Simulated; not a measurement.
TlF3 and its competing phases

The calculation used DFT PBE, scalar-relativistic, plane waves, PAW. All cells share a 420 eV cutoff and Γ-centred k meshes spaced about 0.3 Å⁻¹ or finer (0.25 for metals, 2π included). No spin polarisation.

The zero of energy is the elements' standard structures at the same level (F₂ as a molecule); no fitted shifts are applied.

Temperature and zero-point effects are left out. These runs have no spin–orbit coupling, which can matter for Tl.

The competitors are the elements and 3 reference phases of this chemical system (from databases or known types: Tl3F, TlF, TlF3), relaxed at the same level; other known phases may be missing.

The candidate was reached from: random cell.

```cif
data_structure
_symmetry_space_group_name_H-M 'Pm-3m'
_symmetry_Int_Tables_number 221
_cell_length_a 4.3664
_cell_length_b 4.3664
_cell_length_c 4.3664
_cell_angle_alpha 90.000
_cell_angle_beta 90.000
_cell_angle_gamma 90.000
_cell_volume 83.25
loop_
_atom_site_label
_atom_site_type_symbol
_atom_site_symmetry_multiplicity
_atom_site_Wyckoff_symbol
_atom_site_fract_x
_atom_site_fract_y
_atom_site_fract_z
_atom_site_occupancy
Tl1 Tl 1 b 0.50000 0.50000 0.50000 1
F1 F 3 c 0.50000 0.50000 0.00000 1
```

Question: Is it stable, and against what?

Answer: Too close to call. Its formation energy is -1.737 eV/atom. The lowest competing phase at this composition is this:

| phase | space group | source | share of atoms | ΔE_f (eV/atom) |
| --- | --- | --- | --- | --- |
| TlF3 | Pnma (No. 62) | Materials Project | 1.0000 | -1.739 |

The candidate lies level with this phase within the noise. The candidate matches no cell in the subsets of the Crystallography Open Database and the Materials Project at hand. It has the ReO3 type.
